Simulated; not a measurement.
Input:

ScRh$_{3}$N:
```cif
data_NRh3Sc
_chemical_formula_sum 'Sc1 Rh3 N1'
_space_group_name_H-M_alt 'P 1'
_space_group_IT_number 1
_cell_length_a 4.07655
_cell_length_b 4.07655
_cell_length_c 4.07655
_cell_angle_alpha 90.000
_cell_angle_beta 90.000
_cell_angle_gamma 90.000
loop_
_space_group_symop_operation_xyz
  'x, y, z'
loop_
_atom_site_label
_atom_site_type_symbol
_atom_site_fract_x
_atom_site_fract_y
_atom_site_fract_z
_atom_site_occupancy
Sc1 Sc 0.00000 0.00000 0.00000 1
Rh1 Rh 0.00000 0.50000 0.50000 1
Rh2 Rh 0.50000 0.00000 0.50000 1
Rh3 Rh 0.50000 0.50000 0.00000 1
N1 N 0.50000 0.50000 0.50000 1
```
The run is spin-polarised, in the one order tried: ferromagnetic.

This is the r²SCAN-relaxed structure.

All from the unnamed program at the r²SCAN level (PAW), unless another level is named. Give the net moment.

0.15 μB per atom.

Give the Bader charges.

Sc +1.67, Rh -0.21, N -1.05 e.

Space group Pm-3m (anti-perovskite). The start of the workflow was typed in or built on a structure type; neither database checked (COD, Materials Project) lists it. Its standing as an ambient phase is unchecked. The cell was relaxed with r²SCAN under the symmetry of its start; its stability against distortions is not shown here. The final state is ferromagnetic, the only order run, not a proven ground state. Other orbital occupations within this spin state were not tried. No Hubbard U is applied.

Potentials: the earlier of the program's two PAW sets. The files were generated under PBE; for other functionals the program regenerates the frozen cores, and for LDA and PBEsol the local potential too.
